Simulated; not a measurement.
Cd:
```
CELL_PARAMETERS angstrom
      1.60277     0.92536     2.36893
     -1.60277     0.92536     2.36893
      0.00000    -1.85073     2.36893
ATOMIC_POSITIONS crystal
  Cd 0.00000 0.00000 0.00000
```

Relaxed with PBEsol. Special points in fractions of this cell's reciprocal vectors: Γ (0.000, 0.000, 0.000); T (0.500, 0.500, 0.500); H2 (0.732, 0.268, 0.500); H0 (0.500, -0.268, 0.268); L (0.500, 0.000, 0.000); S0 (0.384, -0.384, 0.000); S2 (0.616, 0.000, 0.384); F (0.500, 0.000, 0.500).

### Question
List the band energies nearest the Fermi level at these points for the unnamed program at the PBEsol with spin–orbit coupling level (PAW).

### Answer
In eV from the Fermi level; about four levels below and three above (degenerate sets whole), none deeper than 8.9 eV; … stands for higher levels left out; points with the same levels are listed once.

| k | below | above |
|---|---|---|
| Γ | -8.47 -8.47 -8.31 -8.31 | 12.88 12.88 13.76 13.76 |
| T | -7.90 -7.90 -1.79 -1.79 | 0.15 0.15 10.98 10.98 |
| H2 | -8.39 -8.39 -7.97 -7.97 | 1.93 1.93 2.22 2.22 |
| L | -2.55 -2.55 -1.53 -1.53 | 12.29 12.29 … |
| S0 | -8.32 -8.32 -8.00 -8.00 | 0.53 0.53 0.99 0.99 |
| F | -7.78 -7.78 -0.81 -0.81 | 1.67 1.67 5.82 5.82 |

Space group R-3m (simple rhombohedral). The first step of the workflow began from a Materials Project structure, measured or hypothetical; the Crystallography Open Database copy checked does not list it. It is not the phase usual at ambient conditions (space group No. 194). Symmetry was held in the PBEsol relaxation; whether a distortion lowers the energy is not shown.

Potentials: the later of the program's two PAW sets.
